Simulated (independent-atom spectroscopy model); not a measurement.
Calculated thin-foil intensities (RBEB ionisation, xraylib yields and rates) for an ideal detector. Only a fixed set of main lines is modelled (Kα, Kβ; from Sc Lℓ, Lη, Lα, Lβ1-4,6,15, Lγ1-3; from Gd Mα and Mβ, which are rough), and Siegbahn partners within 80 eV are merged at their weighted mean. Lines under 0.5 % are left out. Conditions: 200 keV beam, spectrum up to 10 keV.

Q: Which composition gives this spectrum?

```csv
energy (keV),relative intensity
0.525,100.0
1.582,2.0
1.649,0.76
1.806,51.0
1.872,21.9
1.943,3.0
4.993,3.8
5.589,1.1
5.633,92.8
6.196,6.2
6.206,41.1
6.317,9.0
6.370,0.87
6.587,15.5
7.183,7.1
7.482,3.6
```

In this model the signal per atom, relative to the largest, is 0.490 for the peak at 0.525, 1.00 for the peak at 1.806, 0.910 for the peak at 5.633.

A. SrSm₂O₄
B. Sr₂Sm₃O₃
C. Sr₂Sm₂O₃
D. Sr₂Sm₃O₂

A: A. Assignments: 0.525 O Kα1,2, 1.582 Sr Lℓ, 1.649 Sr Lη, 1.806 Sr Lα1,2, 1.872 Sr Lβ1, 1.943 Sr Lβ3,4, 4.993 Sm Lℓ, 5.589 Sm Lη, 5.633 Sm Lα1,2, 6.196 Sm Lβ4, 6.206 Sm Lβ1, 6.317 Sm Lβ3, 6.370 Sm Lβ6, 6.587 Sm Lβ2,15, 7.183 Sm Lγ1, 7.482 Sm Lγ2,3. Intensity over signal per atom gives O 100.0/0.490 ≈ 200, Sr 51.0/1.00 ≈ 51, Sm 92.8/0.910 ≈ 100, in the ratio 4 : 1 : 2.
